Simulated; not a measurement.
Input file of a DFT run on AcGa3 with the program:

```yaml
crystal:
  lattice:
    - [4.6808181539, 0.0, 0.0]
    - [0.0, 4.6808181539, 0.0]
    - [0.0, 0.0, 4.6808181539]
  atoms:
    - { symbol: Ac, position: [0.0, 0.0, 0.0] }
    - { symbol: Ga, position: [0.0, 0.5, 0.5] }
    - { symbol: Ga, position: [0.5, 0.5, 0.0] }
    - { symbol: Ga, position: [0.5, 0.0, 0.5] }
basis:
  ecutwfc: 600
  ecutrho_ratio: 5
kpoints:
  mp_grid: { grid: [8, 8, 8] }
hamiltonian:
  xc: pbesol
scf:
  occupations: { method: gaussian, width: 0.05 }
output:
  forces: true
  stress: true
  eigenvalues: true
```

The cell came from substitution into a structure type; no database entry of this phase was matched, which doesn't show that none exists.

Problem. What will the run give?

Solution. Pressure -4.3 GPa, gap on the mesh zero (metallic) (PBEsol, scalar-relativistic).

The output:

```
Pseudopotentials: kind: paw
Pseudopotential: Ac, paw, valence charge 21, recommended cutoff 590 eV (normal), Ac.paw
Pseudopotential: Ga, paw, valence charge 13, recommended cutoff 420 eV (normal), Ga.paw
Crystal: 4 atoms, lattice volume = 102.557 Å³
Basis set: ecut = 600 eV, 3407 PW (Γ), exchange–correlation on 90×90×90 points (8 copies of the dense FFT grid, shifted against one another)
Bands: 36, of which v1, the nominal top of the filled ones, is band 30 counted from 1 (29 counted from 0)
Symmetry: 48 space group operations
Space group: Pm-3m (ITA 221), of the structure as read, at distance tolerance 4.7e-5 Å
k-points: 35 of 512
Initial density: superposition of atomic densities (chi_scale 0.1, normalization cell, long waves kept (reshape's long-wave potential 0.00 eV rms))
Initial wavefunctions: pseudopotential atomic-orbital guess
Functional: x = pbesol(κ = 0.804, μ = 0.12346), c = pbesol(β = 0.046)
```

```
SCF iter   1: F=—  HF=-27091.163075 eV  |F-HF|=—  |Δ(HF+E_count)|=         —  Δρ=4.73e-2  dr2=5.70e0
SCF iter   2: F=—  HF=-27089.585275 eV  |F-HF|=—  |Δ(HF+E_count)|=    1.58e0  Δρ=1.82e-2  dr2=9.45e-1
SCF iter   3: F=—  HF=-27089.291890 eV  |F-HF|=—  |Δ(HF+E_count)|=   2.93e-1  Δρ=1.03e-2  dr2=2.33e-1
SCF iter   4: F=—  HF=-27089.207091 eV  |F-HF|=—  |Δ(HF+E_count)|=   8.48e-2  Δρ=2.88e-3  dr2=5.38e-3
SCF iter   5: F=—  HF=-27089.209440 eV  |F-HF|=—  |Δ(HF+E_count)|=   2.35e-3  Δρ=9.84e-4  dr2=6.24e-4
SCF iter   6: F=—  HF=-27089.209228 eV  |F-HF|=—  |Δ(HF+E_count)|=   2.12e-4  Δρ=2.03e-4  dr2=5.93e-5
SCF iter   7: F=—  HF=-27089.209237 eV  |F-HF|=—  |Δ(HF+E_count)|=   9.53e-6  Δρ=8.37e-5  dr2=1.36e-5
SCF iter   8: F=—  HF=-27089.209236 eV  |F-HF|=—  |Δ(HF+E_count)|=   1.61e-6  Δρ=1.88e-5  dr2=4.37e-7
SCF iter   9: F=-27089.209236 eV  HF=-27089.209236 eV  |F-HF|=1.48e-8  |Δ(HF+E_count)|=   8.66e-8  Δρ=5.35e-6  dr2=4.53e-8
```

```
SCF 1 converged in 9 iterations: F = -27089.209236 eV  dr2 = 4.53e-8
SCF converged after 9 iterations
Free energy (F): -27089.209236 eV
E sigma→0 (E₀):  -27089.207017 eV
Entropy (-TS):   -0.004439 eV (-1.110 meV/atom)
Fermi energy:    10.157054 eV
--- Per-component energies (eV) ---
  E_band       = -755.895659
  E_kinetic    = 738.493119
  E_local      = -8822.066109  (includes V_loc(G=0)·N_el)
  E_nonlocal   = 1903.965280
  E_hartree    = 3737.823497
  E_xc         = -818.601974
  E_vxc        = -396.552083  (∫ρ·V_xc dr)
  E_paw        = -17318.167962  (= ΣΔE_a)
  E_vpaw       = -1655.374434  (= ΣTr[D̂ρ^β])
  E_aug_tail   = 0.000633  (compensation charges beyond the density's cutoff)
  E_ewald      = -6513.478024
  E_core_change = 2.826742  (= ΣΔE_core)
  E_smearing   = -0.004439  (= −TS)
--- Forces (eV/Å), atoms counted from 1 ---
  atom   1  Ac     0.00000000     0.00000000     0.00000000
  atom   2  Ga     0.00000000     0.00000000     0.00000000
  atom   3  Ga     0.00000000     0.00000000     0.00000000
  atom   4  Ga     0.00000000     0.00000000     0.00000000
--- Stress (GPa, compression-positive) ---
       -4.284547       0.000000       0.000000
        0.000000      -4.284547       0.000000
        0.000000       0.000000      -4.284547
  P = ⅓ Tr σ = -4.2845 GPa (-42.845 kbar)
```

These numbers lack spin–orbit coupling.

Time and hardware: of two timed runs behind this (PBEsol single point; inputs of 4 atoms), the shorter took 7.9 s of wall time and the longer 23 s, on 4 threads (processor not recorded). The program was a development build.
